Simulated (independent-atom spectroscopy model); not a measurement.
## Data sheet for ThGe₂Rh₂ from an independent-atom model

Density 10.776 g/cm³ (from a cell in the Crystallography Open Database); formula mass 583 g/mol; mass fractions Th 39.8 %, Ge 24.9 %, Rh 35.3 %.

**Electron-excited X-ray lines.** Simulated for a thin foil from relativistic binary-encounter-Bethe cross sections with tabulated yields, Coster-Kronig feeding and branching; no absorption or detector response. Only a fixed set of main lines is modelled (Kα, Kβ; from Sc Lℓ, Lη, Lα, Lβ1-4,6,15, Lγ1-3; from Gd Mα and Mβ, which are rough), and Siegbahn partners within 80 eV are merged at their weighted mean. Lines under 0.5 % are left out.

Conditions: 200 keV beam, spectrum up to 20 keV.

```
energy (keV)  assignment  relative intensity
       1.037       Ge Lℓ                 4.6
       1.068       Ge Lη                 1.8
       1.188    Ge Lα1,2                94.6
       1.219      Ge Lβ1                40.0
       1.291    Ge Lβ3,4                 5.2
       2.377       Rh Lℓ                 3.7
       2.519       Rh Lη                 1.1
       2.696    Rh Lα1,2               100.0
       2.834      Rh Lβ1                36.3
       2.906    Rh Lβ3,4                 8.5
       2.923      Rh Lβ6                0.69
       2.996    Th Mα1,2                86.1
       3.001   Rh Lβ2,15                 6.7
       3.144      Rh Lγ1                 2.5
       3.147       Th Mβ                50.3
       3.364    Rh Lγ2,3                 1.5
       9.876    Ge Kα1,2                79.5
      10.980    Ge Kβ1,3                11.4
      11.118       Th Lℓ                 2.5
      12.809      Th Lα2                 4.2
      12.968      Th Lα1                37.2
      14.970      Th Lβ6                0.63
      15.619   Th Lβ2,15                 8.5
      15.641      Th Lβ4                 1.8
      16.202      Th Lβ1                13.3
      16.426      Th Lβ3                 1.7
      18.980      Th Lγ1                 2.9
      19.505      Th Lγ3                0.50
```

**X-ray optical constants.** Calculated from Henke scattering factors for independent atoms, n = 1 − δ + iβ; rough below about 100 eV and near edges. The attenuation length counts photoabsorption alone, and no critical angle is given where β exceeds 0.3 δ.

```tsv
hν (eV)	δ	β	attenuation length (μm)	critical angle (°)
216	1.356e-02	6.797e-03	0.0672	–
1486.7	6.647e-04	2.644e-04	0.251	–
2360	2.836e-04	5.683e-05	0.736	1.36
2410	2.715e-04	5.288e-05	0.774	1.34
8920	2.295e-05	1.817e-06	6.09	0.388
17479.3	5.915e-06	3.611e-07	15.6	0.197
```

The total electron density is 2.72 per Å³.

**Electron mean free paths.** Calculated: TPP-2M for λ, Dirac partial waves of free atoms for elastic scattering, and the effective attenuation length L = λ(1 − 0.738 ω), ω being the single-scattering albedo. The TPP-2M gap parameter is set to 0, which shortens the paths if the solid is an insulator. Both formulas are extrapolated above 2 keV.

TPP-2M valence count per formula unit: 30; free-electron plasmon energy 21.4 eV.

```tsv
energy (eV)	inelastic λ (nm)	elastic (nm)	transport (nm)	albedo	attenuation length (nm)
199	0.610	0.345	1.01	0.377	0.440
200	0.611	0.346	1.01	0.377	0.441
500	1.05	0.495	1.86	0.361	0.770
1000	1.72	0.692	3.59	0.324	1.31
1200	1.97	0.761	4.41	0.309	1.52
2100	3.03	1.02	8.55	0.261	2.44
5000	6.09	1.68	27.3	0.182	5.27
8000	8.99	2.25	54.0	0.143	8.04
```
